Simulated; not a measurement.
According to HSE06 (plane waves, PAW), LiGaO2 in the trigonal phase (R-3m; Ga on 3a, Li on 3b, O on 6c) relaxes to a = 2.906 Å, c = 14.421 Å. Ga has 6 nearest neighbours from 1.99 Å (octahedral); Li has 6 nearest neighbours from 2.14 Å (octahedral); O has 6 nearest neighbours from 1.99 Å (octahedral).

The Kohn–Sham gap is 5.96 eV (indirect).

An equation-of-state fit gives a bulk modulus of 135 GPa. Bader charges are Ga +1.97, Li +0.90, O -1.44 e.

The cell is a constructed one: a structure type filled with these elements; the Crystallography Open Database copy checked does not list it. COD files the formula under space group No. 33, so this cell is another polymorph or a model. Its standing as an ambient phase is unchecked. Symmetry was held in the HSE06 relaxation; its stability against distortions is not shown here. The hybrid was solved on a coarse mesh, the path and, where they were found, the r²SCAN edge points; its band edges are the extreme levels among these. Scalar-relativistic: spin–orbit coupling is off unless named, which matters more the heavier the elements.

Potentials: the later of the program's two PAW sets.
